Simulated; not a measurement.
A starting guess for ZnInNO:

```xyz
4
Lattice="3.4290 0.0000 0.0000 -1.7145 2.9696 0.0000 0.0000 0.0000 5.5752" Properties=species:S:1:pos:R:3 pbc="T T T"
In     0.0000     1.9797     2.8275
Zn     1.7145     0.9899     5.5602
O      0.0000     1.9797     0.6055
N      1.7145     0.9899     3.5510
```

Problem. What pressure and largest force component does DFT-PBE with PAW potentials find here?

Solution. 1.7 GPa and 0.43 eV/Å.

Problem. Cell and atoms are relaxed under the start's symmetry. What changes?

Solution. The volume grows by 1.5 % and the energy changes by -8 meV/atom; space group P3m1. Structure at the end of this first relaxation, on a coarse k-mesh:
```xyz
4
Lattice="3.4833 0.0000 0.0000 -1.7416 3.0166 0.0000 0.0000 0.0000 5.4835" Properties=species:S:1:pos:R:3 pbc="T T T"
In     0.0000     2.0111     2.7976
Zn     1.7416     1.0055     5.4588
O      0.0000     2.0111     0.6181
N      1.7416     1.0055     3.4633
```

The start of the workflow was typed in or built on a structure type; neither database checked (COD, Materials Project) lists it. Whether it is the stable phase at ambient conditions was not checked. The PBE relaxation kept the symmetry of its start; whether a distortion lowers the energy is not shown.

Potentials: the earlier of the program's two PAW sets.
